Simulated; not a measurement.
**How the functional changes RaTe (NiAs-type start)**

The compound was started in one structure type and brought to zero pressure at each level (plane-wave PAW code unnamed, Gaussian smearing of 0.05 eV, scalar-relativistic unless SOC, spin–orbit coupling, is named).

The structure was built from a prototype; whether the compound forms in it isn't claimed.

The cell at LDA (neighbours within 15 % of each site's shortest distance, so a longer bond may be listed from one end only): Symmetry: P6_3/mmc, No. 194, hexagonal system. The conventional cell has a = 4.891 Å, b = 4.891 Å, c = 8.595 Å, α = 90.00°, β = 90.00°, γ = 120.00°. Ra (site symmetry -3m) has 6 Te at 3.55 Å as nearest neighbours. Around Te (site symmetry -6m2) lie 6 Ra at 3.55 Å.

```tsv
level	cutoff (eV)	k-mesh	final group	a (Å)	c (Å)	V (Å³/atom)	gap (eV)	B0 (GPa)	E_f (eV/atom)
LDA	600	6×6×4	P6_3/mmc	4.891	8.595	44.52	1.75	32	-1.60
PBEsol	600	6×6×4	P6_3/mmc	4.942	8.684	45.91	1.83	29	-1.58
PBE	600	6×6×4	P6_3/mmc	5.033	8.821	48.39	1.99	26	-1.62
```

Volumes against PBE: LDA −8.0 %, PBEsol −5.1 %. LDA < PBEsol < PBE is the usual order of volumes: a stronger gradient correction lowers the energy of inhomogeneous, expanded densities and so lengthens the bonds (here 2.8 % in length from LDA to PBE, a third of the change in volume). Of these two, the larger cell is the softer: stretching the LDA crystal to the PBE volume along its own (Murnaghan) curve would take its modulus to B0 (V0/V)^B0′ = 32 × (44.52/48.39)^3.5 = 24 GPa, against 26 GPa found, so volume alone accounts for the difference. The formation energy spans 0.04 eV/atom over the functionals (PBE lowest, PBEsol highest); the spread holds the functional's effect on the elements as well as on the compound.

Spin–orbit coupling is left out, which matters for the heaviest elements here. All functionals run on datasets generated with PBE. The gaps are differences of one-electron levels. E_f is the formation energy from the elements run alike, at 0 K, without zero-point energy or dispersion between the molecules, chains or layers of the solid elements; it is good to about 0.01 eV/atom as a calculation.

All runs used the PAW datasets of the set soft_2.

Wall-clock times with 4 atoms in the input, where recorded: LDA fixed-volume relaxation (4 runs), 20 to 27 s each on 4 threads; PBEsol fixed-volume relaxation (4 runs), 20 to 28 s each on 4 threads; LDA single point, 55 s on 4 threads; PBEsol single point, 57 s on 4 threads; PBE fixed-volume relaxation (7 runs), 55 to 87 s each on 2 threads; PBE single point, 3 min on 2 threads. They ran on Arm Neoverse N1 (where recorded). Each time covers all that its run computed. Some hosts were shared, and the program was a development build.
